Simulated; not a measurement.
## Structures of CaTiN2: which is lowest?

Plane-wave DFT with scalar-relativistic PAW potentials, cutoff 420 eV, Γ-centred meshes chosen by cell and gap, Gaussian smearing with energies taken to zero width. Every cell was relaxed (cell and atoms) in a run of its own, within the symmetry of its start. Functional: PBE.

Relaxed structures (starts from databases or built by putting these elements on another compound's sites):
A. P6_3/mmc, 8 atoms in the computed cell, a = 3.100 Å, c = 11.271 Å; sites (symmetry × multiplicity) Ca -3m. × 2, Ti -6m2 × 2, N 3m. × 4; start: built
B. Pmmn, 8 atoms in the computed cell, a = 3.654 Å, b = 3.921 Å, c = 7.565 Å; sites (symmetry × multiplicity) Ca mm2 × 2, Ti mm2 × 2, N mm2 × 2 + mm2 × 2; start: database

Question: Rank them by energy. Could pressure change the order?

Answer:
| structure | group | E − E(lowest) (meV/atom) | V (Å³/atom) | gap on mesh (eV) |
| --- | --- | --- | --- | --- |
| B | Pmmn | 0.0 | 13.55 | 0.75 |
| A | P6_3/mmc | 253 | 11.72 | 0.00 |

B is lowest, 253 meV/atom under A. A is denser by 1.83 Å³/atom, so pressure favours it: ΔE/ΔV, with ΔE in eV and 1 eV/Å³ = 160.2 GPa, gives about 22 GPa for equal enthalpy if both cells were rigid; at such pressures compression changes ΔV much, so this is a scale only. Other structures may lie lower than all of these, and vibrations aren't counted.

Timing: of two timed runs behind this (PBE cell relaxation; inputs of 8 atoms), the shorter took 21 s of wall time and the longer 54 s, on one thread of AMD EPYC 9R45 (Zen 5) or virtual AMD Turin (Zen 5). Launch command: `dft run input.yaml --threads 1 --pin off --max-ram 2560MiB --backend cpu --events-out ev --progress --plain --runs-dir out`. The hosts were shared, so the times are rough. The program was a development build.
